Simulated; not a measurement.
Relaxed-ion elastic tensor of PtC in space group P-6m2 (No. 187; Pt on 1a, C on 1d) in GPa (Voigt order), PBEsol (plane waves, PAW); density 15.70 g/cm³, 10.95 Å³ per atom.

```
 356   230   215   0.0   0.0   0.0
 230   356   215   0.0   0.0   0.0
 215   215   543   0.0   0.0   0.0
 0.0   0.0   0.0  52.6   0.0   0.0
 0.0   0.0   0.0   0.0  52.6   0.0
 0.0   0.0   0.0   0.0   0.0  63.2
```

Is the crystal mechanically stable?

Yes: the smallest eigenvalue of C is 52.6 GPa.

Work out the Voigt, Reuss and Hill averages.

K_V = 286, K_R = 278, K_H = 282; G_V = 73.4, G_R = 64.7, G_H = 69.0 GPa.

Give Young's modulus, Poisson's ratio, Pugh's ratio and the universal anisotropy index.

E = 9KG/(3K + G) = 192 GPa; ν = 0.39; K/G = 4.09 (ductile by the Pugh limit of 1.75); A_U = 5G_V/G_R + K_V/K_R − 6 = 0.70.

Estimate the sound speeds and the Debye temperature.

v_l = √((K + 4G/3)/ρ) = 4880 m/s, v_t = √(G/ρ) = 2100 m/s, mean 2370 m/s; Θ = (h/k)(3n/4πV)^(1/3) v_m = 318 K.

How much does each axis shrink under pressure?

Linear compressibilities β_i = Σ_j S_ij (j = 1 to 3): x 1.5, y 1.5, z 0.69 per TPa.

The start of the workflow was typed in or built on a structure type; neither database checked (COD, Materials Project) lists it. Its standing as an ambient phase is unchecked. The cell was relaxed with PBEsol under the symmetry of its start. At this level the phase is dynamically unstable (imaginary phonons). No spin polarisation was allowed. Its formation energy is positive at this level, so the cell may be metastable or incomplete. As this level gives no gap, shear constants depend on the k-mesh and smearing (Fermi–Dirac, 0.1 eV here). On the denser mesh and wider smearing of the elastic run this cell carries a stress of 0.3 GPa. Scalar-relativistic: spin–orbit coupling is off unless named, which matters more the heavier the elements.

Potentials: the earlier of the program's two PAW sets. The files were generated under PBE; for other functionals the program regenerates the frozen cores, and for LDA and PBEsol the local potential too.
